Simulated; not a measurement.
A relaxed structure of WC. Computed with PBE (plane waves to 420 eV, PAW, scalar-relativistic).

```xyz
2
Lattice="2.9219 0.0000 0.0000 -1.4609 2.5304 0.0000 0.0000 0.0000 2.8471" Properties=species:S:1:pos:R:3 pbc="T T T"
W      0.0000     0.0000     0.0000
C      1.4609     0.8435     1.4235
```

Question: Find the space group and the Wyckoff positions (tolerance 0.01 Å).

Answer: Space group P-6m2 (No. 187); a = 2.922 Å, b = 2.922 Å, c = 2.847 Å, α = 90.00°, β = 90.00°, γ = 120.00°

```tsv
atom	site	symmetry	x	y	z
W	1a	-6m2	0.0000	0.0000	0.0000
C	1f	-6m2	0.6667	0.3333	0.5000
```

This is the AFLOW prototype AB_hP2_187_d_a (B_h, as in WC).

Question: Give the shortest distances between elements (the closest pairs, up to four, under 3.6 Å).

Answer: C–W 2.21 Å; W–W 2.85 Å; C–C 2.85 Å.

The volume per atom is 10.52 Å³. The density is 15.45 g/cm³, the band gap is zero (metallic) and the density of states at the Fermi level is about 0.15 states/eV/atom (0.05 eV Fermi–Dirac broadening, 18×18×16 k-mesh).

No spin polarisation in the result.

The run could not lose the symmetry of its start.

All atoms sit on sites fixed by symmetry, so only the cell could relax.
